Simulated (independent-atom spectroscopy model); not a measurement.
Calculated by the mixture rule from the Elam, Ravel and Sieber tables (narrow beam). Densities come from database cells, mostly DFT-relaxed, and some compounds are hypothetical. Photon energy 140.5 keV.

Q: Which material comes closest to a target of 0.14 for μ/ρ (cm²/g)?
A. Cs₂MgCl₄ (2.931 g/cm³)
B. Eu₂Al₃Ag (6.222 g/cm³)
C. PrSi₂ (5.566 g/cm³)
D. SO₂F₂ (2.29 g/cm³)
E. La₃TbP₄O₁₆ (5.176 g/cm³)

A: D. The values are SO₂F₂ 0.1422; Cs₂MgCl₄ 0.6066; La₃TbP₄O₁₆ 0.7040; PrSi₂ 0.8144; Eu₂Al₃Ag 0.9431.
